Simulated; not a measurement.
Input:

Input:
```yaml
crystal:
  lattice:
    - [2.6005641166, 0.0, 0.0]
    - [-1.3002820583, 2.2749036254, 0.0]
    - [0.0, 0.0, 26.0]
  periodic: [true, true, false]
  atoms:
    - { symbol: Pd, position: [0.0, 0.0, 0.5] }
kpoints:
  mp_grid: { grid: [30, 30, 1] }
basis: { xc_grid: 2 }
hamiltonian:
  xc: pbe
  pseudopotentials: { kind: paw }
scf:
  occupations: { method: gaussian, width: 0.1 }
relax:
  f_tol: 0.005
  max_steps: 150
output:
  eigenvalues: true
  stress: true
  write_potential: true
  volumetric_format: []
```

Output (shortened):

```
WARN output.stress: scf.convergence.dr2_threshold = 1e-7 eV (the SCF's general default) is looser than the 1e-10 eV advised for a printed stress (1e-10 eV for …
Pseudopotential: Pd, paw, valence charge 18
Functional definition: PBE
Crystal: 1 atoms, lattice volume = 153.817 Å³
Basis set: ecut = 420 eV, 3073 PW (Γ), exchange–correlation on 36×36×360 points (8 copies of the dense FFT grid, shifted against one another)
Bands: 13, of which v1, the nominal top of the filled ones, is band 9 counted from 1 (8 counted from 0)
Symmetry: 8 space group operations
Space group: Cmmm (ITA 65), of the structure as read, at distance tolerance 5.4e-5 Å
k-points: 241 of 900
SCF iter   1: F=—  HF=-6971.793538 eV  |F-HF|=—  |Δ(HF+E_count)|=         —  Δρ=2.92e-3  dr2=7.46e-3  ethr=1.77e-3  ⟨swp⟩=9.6  Hψ=26504  notcnv=0  defer=2
preconditioner: auto → LDOS
SCF iter   2: F=—  HF=-6971.794243 eV  |F-HF|=—  |Δ(HF+E_count)|=   7.05e-4  Δρ=2.31e-3  dr2=6.03e-3  ethr=4.15e-5  ⟨swp⟩=3.5  Hψ=10146  notcnv=0  defer=23
SCF iter   3: F=—  HF=-6971.793221 eV  |F-HF|=—  |Δ(HF+E_count)|=   1.02e-3  Δρ=4.49e-4  dr2=2.71e-4  ethr=3.35e-5  ⟨swp⟩=3.2  Hψ=6747  notcnv=0  defer=24
SCF iter   4: F=—  HF=-6971.793262 eV  |F-HF|=—  |Δ(HF+E_count)|=   4.05e-5  Δρ=1.26e-4  dr2=2.03e-5  ethr=1.50e-6  ⟨swp⟩=3.1  Hψ=6529  notcnv=0  defer=23
SCF iter   5: F=—  HF=-6971.793270 eV  |F-HF|=—  |Δ(HF+E_count)|=   8.23e-6  Δρ=4.95e-5  dr2=1.55e-6  ethr=1.13e-7  ⟨swp⟩=3.4  Hψ=7230  notcnv=0  defer=22
SCF iter   6: F=—  HF=-6971.793270 eV  |F-HF|=—  |Δ(HF+E_count)|=   2.64e-7  Δρ=1.09e-5  dr2=1.05e-7  ethr=8.61e-9  ⟨swp⟩=3.1  Hψ=6266  notcnv=0  defer=22
SCF iter   7: F=—  HF=-6971.793270 eV  |F-HF|=—  |Δ(HF+E_count)|=   1.62e-7  Δρ=1.18e-5  dr2=1.13e-7  ethr=5.56e-10  ⟨swp⟩=22.3  Hψ=33876  notcnv=0
iter 8 did not close the SCF: its close was put off until two iterations running show no level that it waits for move by more than its bar …
SCF iter   8: F=-6971.793270 eV  HF=-6971.793270 eV  |F-HF|=2.17e-9  |Δ(HF+E_count)|=   1.48e-8  Δρ=1.37e-6  dr2=9.26e-10  ethr=5.56e-10  ⟨swp⟩=12.3  Hψ=27626  notcnv=0
SCF iter   9: F=-6971.793270 eV  HF=-6971.793270 eV  |F-HF|=1.51e-10  |Δ(HF+E_count)|=   2.32e-9  Δρ=2.69e-7  dr2=6.19e-11  ethr=5.14e-12  ⟨swp⟩=10.0  Hψ=24060  notcnv=0
SCF 1 converged in 9 iterations: F = -6971.793270 eV  dr2 = 6.19e-11
relax step   1: F+E_penalty+E_count = -6971.79326999 eV  Δ(F+E_penalty+E_count) = +0.000e0 eV  max|allowed force component| = 0.000e0 eV/Å  Δτ_max = 0.0000 Å  (9 SCF iters, accepted)
SCF converged after 9 iterations
Free energy (F): -6971.793270 eV
Harris-Foulkes:  -6971.793270 eV  (|F-HF|=1.51e-10)
Internal energy: -6971.780688 eV  (E = F + TS)
E sigma→0 (E₀):  -6971.786979 eV
Entropy (-TS):   -0.012582 eV (-12.582 meV/atom)
Fermi energy:    -6.079237 eV
--- Per-component energies (eV) ---
  E_band       = -590.123679
  E_kinetic    = 514.018870
  E_local      = -31475.462992  (includes V_loc(G=0)·N_el)
  E_nonlocal   = 217.621213
  E_hartree    = 15347.153327
  E_xc         = -167.593001
  E_vxc        = -210.024918  (∫ρ·V_xc dr)
  E_paw        = -3750.828916  (= ΣΔE_a)
  E_vpaw       = -330.583086  (= ΣTr[D̂ρ^β])
  E_aug_tail   = 0.000197  (compensation charges beyond the density's cutoff)
  E_ewald      = 12343.310614
  E_smearing   = -0.012582  (= −TS)
  E_closure    = 0.000000  (closes the sum)
  Σ components = -6971.793270   (vs F -6971.793270, Δ=0.00e0)
  [band-id]    e_kinetic+e_local+e_nonlocal+2·e_hartree+e_vxc+e_vpaw+e_augmentation_tail = -590.124060   (vs E_band -590.123679, Δ=-3.81e-4)
--- Forces (eV/Å), atoms counted from 1 ---
  atom   1  Pd     0.00000000     0.00000000     0.00000000
  max |Σ_I F_I| component: 0.0 eV/Å
--- 2D stress c σ (N/m, compression-positive) ---
        1.003260       0.000000       0.000000
        0.000000       0.390484       0.000000
        0.000000       0.000000       0.000000
  P = ½ c Tr σ = 0.6969 N/m
--- Band table (eV; the first three rows and the last of 241) ---
  k-point 0: bands = ["-89.6216", "-55.2808", "-55.2729", "-54.9103", "-11.1543", "-8.4936", "-8.3349", "-7.5725", "-5.9433", "-5.9204", "-3.9750", "-0.2610", "0.0914"]
  k-point 1: bands = ["-89.6208", "-55.2822", "-55.2789", "-54.9095", "-11.1114", "-8.5129", "-8.3067", "-7.5568", "-6.0313", "-5.9269", "-3.8762", "-0.2300", "0.1258"]
  k-point 2: bands = ["-89.6185", "-55.2963", "-55.2863", "-54.9072", "-10.9857", "-8.5668", "-8.2225", "-7.5097", "-6.2553", "-5.9460", "-3.6189", "-0.1370", "0.2288"]
  k-point 240: bands = ["-89.5466", "-55.7373", "-55.4991", "-54.8354", "-9.4142", "-8.5825", "-7.9832", "-7.2068", "-6.3630", "-1.4124", "2.8402", "5.0727", "5.7512"]
--- Relaxed structure (1 steps of the walk, 1 accepted, 0 SCFs on fresh bases) ---
  F+E_penalty+E_count = -6971.79326999 eV   max|allowed force component| = 0.000e0 eV/Å
  cell:  # Å, volume = 153.8169 Å³
    - [2.6005641166, 0.0, 0.0]
    - [-1.3002820583, 2.2749036254, 0.0]
    - [0.0, 0.0, 26.0]
  atoms:
    - { symbol: Pd, position: [0.0, 0.0, 0.5] }
```

Cost: very roughly 60 core-seconds on shared cores.

This run is a variant of the relaxed cell: strain -1 % along x, +0 % along y, atoms relaxed.

The layer was typed in or built on a layer type; whether it exists free-standing was not checked. It is flat by the symmetry kept. The strained cell keeps its size and symmetry.

Potentials: the later of the program's two PAW sets.

The program is a plane-wave DFT code.
